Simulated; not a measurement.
Hypothetical YSi (rock salt) is sheared across one {110} plane: the third cell vector gains the shift, so faults repeat every 6.2 Å. The cut lies between planes 2.06 Å apart; the cell height is held.

```
CELL_PARAMETERS angstrom
      4.11186     0.00000     0.00000
      0.00000     5.81505     0.00000
      2.05593     2.90752     6.16779
ATOMIC_POSITIONS crystal
  Si 0.00000 0.00000 0.83333
  Si 0.33333 0.33333 0.16667
  Si 0.66667 0.66667 0.50000
  Y  0.33333 0.83333 0.16667
  Y  0.66667 0.16667 0.50000
  Y  0.00000 0.50000 0.83333
```

In-plane vectors a = (4.112, 0.000) Å, b = (0.000, 5.815) Å, area 23.91 Å². The shift is s times the vector a (length 4.112 Å), so s = 1 restores the start. Atoms relax along the normal only. γ = [E(shift) − E(0)] / area.

These are PBE (plane waves to 420 eV, PAW, scalar-relativistic) values and carry that method's errors. k mesh 10×10×10 (Γ-centred), Fermi-Dirac smearing 0.05 eV. Energies are extrapolated to zero smearing. Some relaxations began with atoms very close together and may have settled on another branch. With partly filled bands, the k mesh leaves noise in γ, roughly 0.02 J/m² as judged from a few cases. Faults lie only 6.2 Å apart, and holding the cell height raises γ above its relaxed value. YSi is run without spin polarisation. YSi was placed on the rocksalt prototype; in this space group it isn't among the measured cells at hand, so it is a hypothetical phase, unless it forms under other conditions. YSi was relaxed with its symmetry unable to fall. γ is measured from zero shift. The last digit holds for this mesh only.

| s | γ (J/m²) |
|---|---|
| 0.000 | 0.00 |
| 0.083 | 0.19 |
| 0.167 | 0.57 |
| 0.250 | 0.94 |
| 0.333 | 1.22 |
| 0.417 | 1.40 |
| 0.500 | 1.46 |
| 0.583 | 1.40 |
| 0.667 | 1.22 |
| 0.750 | 0.94 |
| 0.833 | 0.57 |
| 0.917 | 0.19 |

Problem. Does γ have a local minimum between the ends of the line, and at which s?

Solution. No computed point is one.

Problem. By a periodic cubic spline through the points, what shear stress does the steepest rise of γ from s = 0 correspond to?

Solution. 12 GPa. A slope of 1 mJ/m² per Å is 0.01 GPa.

(The slope of γ gives the shear force per area between the displaced halves; near zero shift its curvature is an elastic stiffness.)
